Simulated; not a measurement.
LaC₂ (MoSi2 or CaC2 type), relaxed and computed with several functionals (plane waves, PAW).

```csv
functional,a (Å),c (Å),V (Å³/atom),ΔH_f (eV/atom)
r²SCAN,3.954,6.576,17.13,-0.32
LDA,…,…,…,…
PBEsol,3.891,6.530,16.48,-0.13
```

Task: Some entries are withheld; supply them.

Result: 
- LDA, a (Å): 3.859
- LDA, c (Å): 6.495
- LDA, V (Å³/atom): 16.12
- LDA, ΔH_f (eV/atom): -0.10

Standing as an ambient phase not checked: LaC2, MoSi2 or CaC2 type. All cells were relaxed under the symmetry of their starts (and spin orders); stability against distortions was not tested throughout. Spin–orbit coupling is left out wherever it is not named.

Potentials: the later of the program's two PAW sets.

The program is a plane-wave DFT code.

Formation energies count from the lowest solids of the elements computed at the same level, not from gases.
